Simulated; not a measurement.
HgI₂:
```cif
data_Hg2I4
_chemical_formula_sum 'Hg2 I4'
_space_group_name_H-M_alt 'P 1'
_space_group_IT_number 1
_cell_length_a 4.51259
_cell_length_b 4.51259
_cell_length_c 14.01531
_cell_angle_alpha 90.000
_cell_angle_beta 90.000
_cell_angle_gamma 90.000
loop_
_space_group_symop_operation_xyz
  'x, y, z'
loop_
_atom_site_label
_atom_site_type_symbol
_atom_site_fract_x
_atom_site_fract_y
_atom_site_fract_z
_atom_site_occupancy
Hg1 Hg 0.00000 0.00000 0.50000 1
Hg2 Hg 0.50000 0.50000 0.00000 1
I1 I 0.50000 0.00000 0.12579 1
I2 I 0.50000 0.00000 0.62579 1
I3 I 0.00000 0.50000 0.37421 1
I4 I 0.00000 0.50000 0.87421 1
```

Relaxed with PBE.

Q: Which orbitals make up the states near the band edges in DFT-PBE with PAW potentials?

A: Top 1 eV of the valence band: I 5p 95 %. Bottom 1 eV of the conduction band: I 5p 48 %, Hg 6s 46 %. Projections are on Löwdin-orthogonalised atomic valence shells; empty p or d shells of many metals are not among them.

Q: Tabulate the density of states.

A: States/eV per cell of 6 atoms, in 0.25 eV bins, energy from the valence-band maximum.

| E (eV) | total | I 5p | Hg 5d | Hg 6s |
|---|---|---|---|---|
| -7.85 | 0.00 | 0.00 | 0.00 | 0.00 |
| -7.60 | 0.00 | 0.00 | 0.00 | 0.00 |
| -7.35 | 0.00 | 0.00 | 0.00 | 0.00 |
| -7.10 | 0.00 | 0.00 | 0.00 | 0.00 |
| -6.85 | 0.00 | 0.00 | 0.00 | 0.00 |
| -6.60 | 0.00 | 0.00 | 0.00 | 0.00 |
| -6.35 | 0.00 | 0.00 | 0.00 | 0.00 |
| -6.10 | 10.23 | 0.78 | 9.39 | 0.03 |
| -5.85 | 27.16 | 1.78 | 24.97 | 0.25 |
| -5.60 | 42.60 | 0.91 | 41.06 | 0.04 |
| -5.35 | 0.00 | 0.00 | 0.00 | 0.00 |
| -5.10 | 0.00 | 0.00 | 0.00 | 0.00 |
| -4.85 | 0.00 | 0.00 | 0.00 | 0.00 |
| -4.60 | 0.00 | 0.00 | 0.00 | 0.00 |
| -4.35 | 0.89 | 0.37 | 0.08 | 0.41 |
| -4.10 | 7.36 | 3.52 | 0.33 | 3.18 |
| -3.85 | 3.97 | 1.91 | 0.14 | 1.66 |
| -3.60 | 3.22 | 1.57 | 0.10 | 1.29 |
| -3.35 | 0.57 | 0.27 | 0.02 | 0.23 |
| -3.10 | 0.00 | 0.00 | 0.00 | 0.00 |
| -2.85 | 0.00 | 0.00 | 0.00 | 0.00 |
| -2.60 | 0.00 | 0.00 | 0.00 | 0.00 |
| -2.35 | 0.00 | 0.00 | 0.00 | 0.00 |
| -2.10 | 3.51 | 3.27 | 0.11 | 0.01 |
| -1.85 | 7.83 | 7.32 | 0.22 | 0.02 |
| -1.60 | 6.32 | 5.85 | 0.22 | 0.03 |
| -1.35 | 9.36 | 8.63 | 0.41 | 0.04 |
| -1.10 | 12.45 | 11.52 | 0.58 | 0.05 |
| -0.85 | 14.81 | 13.94 | 0.59 | 0.03 |
| -0.60 | 11.74 | 11.14 | 0.44 | 0.02 |
| -0.35 | 8.50 | 8.18 | 0.27 | 0.01 |
| -0.10 | 5.49 | 5.29 | 0.18 | 0.00 |
| 0.15 | 0.00 | 0.00 | 0.00 | 0.00 |
| 0.40 | 0.00 | 0.00 | 0.00 | 0.00 |
| 0.65 | 0.00 | 0.00 | 0.00 | 0.00 |
| 0.90 | 0.00 | 0.00 | 0.00 | 0.00 |
| 1.15 | 0.00 | 0.00 | 0.00 | 0.00 |
| 1.40 | 0.02 | 0.01 | 0.00 | 0.01 |
| 1.65 | 0.30 | 0.14 | 0.00 | 0.14 |
| 1.90 | 1.19 | 0.55 | 0.00 | 0.55 |
| 2.15 | 4.25 | 2.04 | 0.01 | 1.93 |
| 2.40 | 5.42 | 2.67 | 0.01 | 2.45 |
| 2.65 | 4.81 | 2.41 | 0.01 | 2.15 |
| 2.90 | 0.00 | 0.00 | 0.00 | 0.00 |
| 3.15 | 0.00 | 0.00 | 0.00 | 0.00 |
| 3.40 | 0.00 | 0.00 | 0.00 | 0.00 |
| 3.65 | 0.00 | 0.00 | 0.00 | 0.00 |
| 3.90 | 0.00 | 0.00 | 0.00 | 0.00 |
| 4.15 | 0.00 | 0.00 | 0.00 | 0.00 |
| 4.40 | 0.27 | 0.00 | 0.00 | 0.00 |
| 4.65 | 0.86 | 0.01 | 0.00 | 0.00 |
| 4.90 | 2.19 | 0.05 | 0.00 | 0.01 |
| 5.15 | 4.62 | 0.10 | 0.00 | 0.03 |
| 5.40 | 7.52 | 0.17 | 0.01 | 0.03 |
| 5.65 | 6.16 | 0.17 | 0.01 | 0.02 |
| 5.90 | 5.11 | 0.13 | 0.00 | 0.02 |
| 6.15 | 5.72 | 0.13 | 0.00 | 0.04 |

Space group P4_2/nmc. The workflow started from a Materials Project entry (that database holds measured and hypothetical structures alike); the Crystallography Open Database files this formula in space group No. 137, but the cells were not matched. Whether it is the stable phase at ambient conditions was not checked. The cell was relaxed with PBE under the symmetry of its start; whether a distortion lowers the energy is not shown. The volume lies over 15 % above that of the usual cell of this phase: another minimum, or an error of the functional. A crystal of weakly bound layers computed without a dispersion correction: the cell and the soft elastic constants depend strongly on that. Scalar-relativistic: spin–orbit coupling is off unless named, which matters more the heavier the elements.

Potentials: the later of the program's two PAW sets.
